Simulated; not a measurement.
Relaxing a structure of TiCo

The start is a relaxed TiCo cell with one Co and one Ti atom exchanged in a cell of 4 atoms. The cell and all atomic positions are relaxed at zero pressure with PBE (plane waves to 420 eV, PAW, scalar-relativistic). The first steps use a coarse 6×11×11 k-mesh.

Starting cell:
```yaml
crystal:
  lattice:
    - [5.97153, 0.00000, 0.00000]
    - [0.00000, 2.98577, 0.00000]
    - [0.00000, 0.00000, 2.98577]
  atoms:
    - { symbol: Co, position: [0.00000, 0.00000, 0.00000] }
    - { symbol: Ti, position: [0.50000, 0.00000, 0.00000] }
    - { symbol: Ti, position: [0.25000, 0.50000, 0.50000] }
    - { symbol: Co, position: [0.75000, 0.50000, 0.50000] }
```
Spin-polarised start, with parallel moments on Co.

Q: How large is the pressure on the unrelaxed cell, and of which sign?

A: +3.9 GPa (positive: the cell is compressed).

Q: Which atoms feel the largest initial force, and how large is it?

A: 2.52 eV/Å, on Ti2, Ti3 (atoms numbered as listed).

Q: Is the parent structure recovered?

A: It does not go back: it is caught in P4/nmm (No. 129), AFLOW prototype AB_tP4_129_c_c (B11, as in TiCu), 0.24 eV/atom above the parent.

Q: How do the shortest distances between atoms change?

A: The closest pairs of elements (up to four, under 3.6 Å), start → end: Co–Ti 2.59 → 2.51 Å; Ti–Ti 2.59 → 2.83 Å; Co–Co 2.59 → 2.61 Å.

Q: What magnetic moments remain?

A: Net 0.59 μB/atom, ferromagnetic.

Q: Write out the relaxed structure.

A: 
Space group P4/nmm, origin choice 1 (No. 129); a = 3.033 Å, b = 3.033 Å, c = 5.932 Å, α = 90.00°, β = 90.00°, γ = 90.00°

```tsv
atom	site	symmetry	x	y	z
Co	2c	4mm	0.0000	0.5000	0.3750
Ti	2c	4mm	0.5000	0.0000	0.1551
```

Final values are on a 15×15×8 k-mesh of the relaxed cell. Spin state reached: ferromagnetic (net 0.59 μB/atom), from parallel starting moments; other spin orders were not run from this start.

The run could not lose the symmetry of its start.

The runs began from a structure in Materials Project; this end point is another cell, not compared with measured phases.
